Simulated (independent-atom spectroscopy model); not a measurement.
## LuSi₂Ru₂: calculated X-ray and electron spectroscopy data

Density 8.96 g/cm³ (from a cell in the Crystallography Open Database); formula mass 433 g/mol; mass fractions Lu 40.4 %, Si 13.0 %, Ru 46.7 %.

**Electron mean free paths.** Calculated: TPP-2M for λ, Dirac partial waves of free atoms for elastic scattering, and the effective attenuation length L = λ(1 − 0.738 ω), ω being the single-scattering albedo. The TPP-2M gap parameter is set to 0, which shortens the paths if the solid is an insulator. Both formulas are extrapolated above 2 keV.

TPP-2M valence count per formula unit: 33; free-electron plasmon energy 23.8 eV.

```csv
energy (eV),inelastic λ (nm),elastic (nm),transport (nm),albedo,attenuation length (nm)
200,0.595,0.312,1.15,0.341,0.445
500,1.03,0.524,2.12,0.326,0.779
1060,1.76,0.789,4.44,0.283,1.39
1400,2.17,0.923,6.14,0.261,1.75
2000,2.86,1.13,9.52,0.231,2.37
2170,3.05,1.19,10.6,0.224,2.55
8000,8.87,2.70,66.9,0.117,8.10
10000,10.7,3.13,93.0,0.103,9.88
```

**Photon attenuation.** Computed as the mass-weighted sum of elemental attenuation coefficients from the Elam tables.

| hν (keV) | μ/ρ (cm²/g) | half-value layer (mm) | photo (%) | coherent (%) | incoherent (%) |
| --- | --- | --- | --- | --- | --- |
| 3.79 | 1045 | 0.000740 | 99.4 | 0.6 | 0.0 |
| 6.43 | 270.4 | 0.00286 | 98.4 | 1.6 | 0.0 |
| 13.1 | 94.97 | 0.00815 | 97.6 | 2.3 | 0.1 |
| 15 | 66.94 | 0.0116 | 97.1 | 2.8 | 0.1 |
| 17.48 | 44.67 | 0.0173 | 96.3 | 3.5 | 0.2 |
| 20 | 31.33 | 0.0247 | 95.6 | 4.1 | 0.3 |
| 50 | 5.884 | 0.131 | 92.1 | 5.9 | 2.0 |
| 80 | 3.954 | 0.196 | 93.0 | 4.1 | 2.9 |
| 140.5 | 0.9526 | 0.812 | 82.3 | 6.3 | 11.5 |
| 300 | 0.2016 | 3.84 | 48.3 | 7.3 | 44.3 |

**Photoelectron survey.** Simulated without chemical shifts from Dirac-Slater cross sections, dipole angular factors and TPP-2M paths; analyser transmission is flat. The TPP-2M gap parameter is set to 0, which shortens the paths if the solid is an insulator. Listed are full shells bound by more than 14 eV, with kinetic energy above 150 eV and area above 1 % of the strongest (a doublet is listed only if both partners pass the cuts on binding and kinetic energy, and then whole if its stronger partner passes 1 %); Auger lines and the 2s levels of N, O and F are left out, and shallow levels are bands in real solids.

Conditions: photon energy 1253.6 eV, 45° between source and analyser.

| binding energy (eV) | assignment | relative intensity |
| --- | --- | --- |
| 26.7 | Lu 5p3/2 | 4.0 |
| 33.6 | Lu 5p1/2 | 1.8 |
| 43.2 | Ru 4p3/2 | 13.4 |
| 46.3 | Ru 4p1/2 | 6.9 |
| 57.3 | Lu 5s | 1.9 |
| 75.0 | Ru 4s | 6.0 |
| 99.2 | Si 2p3/2 | 8.9 |
| 99.8 | Si 2p1/2 | 4.6 |
| 149.7 | Si 2s | 11.4 |
| 196.3 | Lu 4d5/2 | 51.6 |
| 206.1 | Lu 4d3/2 | 35.5 |
| 280.0 | Ru 3d5/2 | 100.0 |
| 284.2 | Ru 3d3/2 | 68.5 |
| 359.2 | Lu 4p3/2 | 23.3 |
| 412.4 | Lu 4p1/2 | 9.0 |
| 461.5 | Ru 3p3/2 | 63.5 |
| 483.3 | Ru 3p1/2 | 31.1 |
| 506.8 | Lu 4s | 6.9 |
| 586.1 | Ru 3s | 19.6 |

**Core-loss edges.** Simulated for a thin specimen: atoms × partial cross section (first Born approximation, Dirac-Hartree-Slater continuum), single scattering, no white lines or giant resonances. Listed are K, p, d and f edges from 35 to 3200 eV; where a pair is split by more than 0.35 of the window only the lower edge is given, and overlap of windows is ignored.

Conditions: 80 keV beam, collection semi-angle 50 mrad, window 200 eV.

```tsv
edge (eV)	assignment	relative intensity	cross section (b)
43	Ru N2,3	100.0	217000
99	Si L2,3	97.8	212000
196	Lu N4,5	6.9	30000
280	Ru M4,5	34.8	75400
359	Lu N2,3	1.6	6890
462	Ru M2,3	4.5	9730
1589	Lu M4,5	0.69	3000
1839	Si K	0.15	326
2024	Lu M3	0.079	341
2838	Ru L3	0.099	215
```
